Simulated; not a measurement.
With PBE in a plane-wave PAW code, TiS₂ in the cubic phase (Fd-3m; Ti on 16c, S on 32e) relaxes to a = 9.827 Å. Ti has 6 nearest neighbours from 2.43 Å (octahedral); S has 3 nearest neighbours from 2.43 Å (trigonal pyramidal). Against the elements it lies at -1.28 eV/atom, with no fitted shifts.

Electronic character: no gap, with almost no states at the Fermi level (zero-gap or semimetallic).

The bulk modulus is 46.9 GPa.

The workflow started from a Materials Project entry (that database holds measured and hypothetical structures alike); the Crystallography Open Database copy checked does not list it. It is not the phase usual at ambient conditions (space group No. 164). The cell was relaxed with PBE under the symmetry of its start; its stability against distortions is not shown here. No spin polarisation was allowed. A small band overlap can be real or an error of a semilocal functional. The references are the lowest solids computed at this level, not always the standard phases.

Potentials: the later of the program's two PAW sets.
